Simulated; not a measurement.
A starting guess for CdS:

```yaml
crystal:
  lattice:
    - [3.98409, 0.00000, 0.00000]
    - [-1.99204, 3.45032, 0.00000]
    - [0.00000, 0.00000, 5.55285]
  atoms:
    - { symbol: Cd, position: [0.00000, 0.00000, 0.00000] }
    - { symbol: Cd, position: [0.00000, 0.00000, 0.50000] }
    - { symbol: S, position: [0.33333, 0.66667, 0.25000] }
    - { symbol: S, position: [0.66667, 0.33333, 0.75000] }
```

Task: What pressure does the unnamed program at the PBEsol level (PAW) find here?

Result: 5.7 GPa.

Task: Cell and atoms are relaxed under the start's symmetry. What changes?

Result: The volume grows by 4.8 % and the energy changes by -121 meV/atom; space group P6_3/mmc. Structure at the end of this first relaxation, on a coarse k-mesh:
```yaml
crystal:
  lattice:
    - [3.80961, 0.00000, 0.00000]
    - [-1.90480, 3.29921, 0.00000]
    - [0.00000, 0.00000, 6.36378]
  atoms:
    - { symbol: Cd, position: [0.00000, 0.00000, 0.00000] }
    - { symbol: Cd, position: [0.00000, 0.00000, 0.50000] }
    - { symbol: S, position: [0.33333, 0.66667, 0.25000] }
    - { symbol: S, position: [0.66667, 0.33333, 0.75000] }
```

A made-up cell: these elements were put on the sites of a structure type; neither database checked (COD, Materials Project) lists it. It is not the phase usual at ambient conditions (space group No. 186, 216). Symmetry was held in the PBEsol relaxation; its stability against distortions is not shown here.

Potentials: the later of the program's two PAW sets.
